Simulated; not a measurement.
NiO (nearly rock salt, R-3m) at seven volumes, plane-wave PAW PBEsol, shape and atoms relaxed at each. One row is withheld.

```csv
V (Å³/atom),P (GPa)
7.959,25.99
8.221,15.84
8.484,7.25
8.746,-0.01
9.008,-6.16
9.271,-11.36
9.533,?
```

Task: Fit the shown pressures and predict the withheld one.

Result: P = (3/2)B₀(x^(7/2) − x^(5/2))[1 + (3/4)(B′ − 4)(x − 1)] with x = (V₀/V)^(2/3). Least squares on the six rows gives V₀ = 8.746 Å³/atom, B₀ = 222 GPa, B′ = 4.55. At V = 9.533, x = 0.9442 and P = -15.73 GPa. The run itself gave -15.77 GPa.

The cell lies within 0.08 Å of space group Fm-3m (rock salt), so the lower symmetry may be a remainder of the relaxation or due to the spin order. The PBEsol relaxation kept the symmetry of its start, as lowered by the spin order. Magnetic state: antiferromagnetic, chosen from 5 collinear starts compared on coarse meshes (ties went to the first, and starts can fall back to one state), not a proven ground state. Textbook magnetic order: antiferromagnetic. No Hubbard U is applied.

Potentials: the earlier of the program's two PAW sets. The files were generated under PBE; for other functionals the program regenerates the frozen cores, and for LDA and PBEsol the local potential too.
